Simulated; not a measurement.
Screening note. For a tunnel junction or a leaky gate film, the slowest evanescent state at the electrodes' Fermi level sets the resistance.

sapphire serves as the reference. The Fermi level is put at mid-gap. Of the planes computed for each crystal, the one with the slowest decay is listed. Wanted: the thickness for 4 decades of attenuation, and how many decades a 1.5 nm film gains over the reference.

Computed with a plane-wave PAW program, with an older set of its potentials. plane, in the cell as filed, gap, decay constant k, slowest state: r²SCAN, complex band structure, on cells taken as filed or relaxed beforehand.

Whether these are the forms stable at ambient conditions was not checked: CaWO4 (I4₁/a, tI24); AgTcO4 (I4₁/a, tI24); CaZnF4 (I4₁/a, tI24); KReO4 (I4₁/a, tI24). Cells under pressure at the level used (negative: too large): CaWO4 (I4₁/a, tI24) −2 GPa, AgTcO4 (I4₁/a, tI24) −3 GPa, sapphire −7 GPa, KReO4 (I4₁/a, tI24) −3 GPa. Spin–orbit coupling is left out unless named; no shift is given for CaWO4 (I4₁/a, tI24), AgTcO4 (I4₁/a, tI24), KReO4 (I4₁/a, tI24).

```tsv
crystal	plane, in the cell as filed	gap on the mesh (eV)	k at mid-gap (1/Å)	planes computed	slowest state
CaWO4 (I4₁/a, tI24)	(110)	4.51	0.520	2	at Γ
AgTcO4 (I4₁/a, tI24)	(001)	1.76	0.384	1	at Γ
CaZnF4 (I4₁/a, tI24)	(110)	6.05	0.505	2	at Γ
sapphire (α-Al2O3), reference	(100)	6.76	0.394	1	at Γ
KReO4 (I4₁/a, tI24)	(001)	4.43	0.601	2	at Γ
```

Model: decades per nm = 2k × 10 Å/ln 10 = 8.686 k; thickness = 4/(decades per nm); extra decades of a 1.5 nm film = 1.5 × (row − reference).

Question: Compute decades per nm, thickness and decades beyond the reference for CaZnF4 (I4₁/a, tI24), showing the steps.

Answer: 
decades per nm: 8.686 × 0.505 = 4.386; thickness: 4/4.386 = 0.91 nm; decades beyond the reference: 1.5 × (4.386 − 3.422) = 1.4.

Question: Put the candidates in order of decades per nm, highest first.

Answer: The same steps for every row:

```tsv
crystal	decades per nm	thickness (nm)	decades beyond the reference
CaWO4 (I4₁/a, tI24)	4.517	0.89	1.6
AgTcO4 (I4₁/a, tI24)	3.335	1.20	−0.1
CaZnF4 (I4₁/a, tI24)	4.386	0.91	1.4
sapphire (α-Al2O3), reference	3.422	1.17	0.0
KReO4 (I4₁/a, tI24)	5.220	0.77	2.7
```

By decades per nm (highest first): KReO4 (I4₁/a, tI24) (5.220 ± 0.31), CaWO4 (I4₁/a, tI24) (4.517 ± 0.27) ≈ CaZnF4 (I4₁/a, tI24) (4.386 ± 0.26), sapphire (3.422 ± 0.21) ≈ AgTcO4 (I4₁/a, tI24) (3.335 ± 0.20). The ± follows from allowances picked for this note (decay constant k 6 %), carried to first order and added in quadrature; ≈ joins neighbours closer than their two ± added in quadrature. On this figure 3 of 4 candidates do clearly better than the reference.

The gaps are the functional's own, as a rule smaller than measured ones, and k shrinks with them; planes not computed could decay more slowly; interface matching and symmetry filtering by the electrodes are not included. Where several phases of a formula are at hand, those over 0.1 eV/atom above the lowest were not drawn (by r²SCAN where it compared them, else by the largest value; a layered or molecular lowest phase counts only with a dispersion term); other phases could lie lower still. Crystals of Pb, Bi, Tl or Hg, those whose gap spin–orbit coupling moves by over 0.3 eV, and those of Te, I or Sb with no such test at hand were not drawn. The rows are a sample and no shortlist: familiar crystals first, some related and some not, whatever their agreement with measurement; tables with many equal figures were not kept. Limits of the draw: gap over 1 eV, no layered crystals, primitive or conventional cells alone; no unfamiliar magnets, and cubic perovskites only if shown or known to be stable. As a rule kept out of such tables: 4f compounds, open-shell compounds run without a Hubbard term, cells found unstable in the tests at hand, cells close to a higher symmetry, and runs set to a pressure or over 12 % in volume from the crystal's fullest run.
